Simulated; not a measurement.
The relaxed structure here is a generated cell of TaAs: the first start was made by a random draw of sites in a space group, and the end was not matched to a known phase here, so it may be hypothetical. Known forms of TaAs include space group No. 109.

The end point of a relaxation of TaAs. Space group P6/mmm (No. 191). The numbers are results of r2SCAN (plane waves to 500 eV, PAW, scalar-relativistic), not measurements.

```cif
data_AsTa
_chemical_formula_sum 'As1 Ta1'
_space_group_name_H-M_alt 'P 1'
_space_group_IT_number 1
_cell_length_a 2.96668
_cell_length_b 2.96668
_cell_length_c 5.13038
_cell_angle_alpha 90.000
_cell_angle_beta 90.000
_cell_angle_gamma 120.000
loop_
_space_group_symop_operation_xyz
  'x, y, z'
loop_
_atom_site_label
_atom_site_type_symbol
_atom_site_fract_x
_atom_site_fract_y
_atom_site_fract_z
_atom_site_occupancy
As1 As 0.00000 0.00000 0.50000 1
Ta1 Ta 0.00000 0.00000 0.00000 1
```

* **Volume per atom**: 19.55 Å³
* **Density**: 10.87 g/cm³
* **Band gap**: no gap (metallic)
* **Density of states at the Fermi level**: about 0.74 states/eV/atom (0.05 eV Fermi–Dirac broadening, 18×18×9 k-mesh)
* **Shortest distances**: As–Ta 2.57 Å; As–As 2.97 Å; Ta–Ta 2.97 Å
* **k-mesh**: 18×18×9

No spin polarisation in the result.

The run could not lose the symmetry of its start: the end is stationary, and may be a saddle point rather than a minimum.

All atoms sit on sites fixed by symmetry, so only the cell could relax.
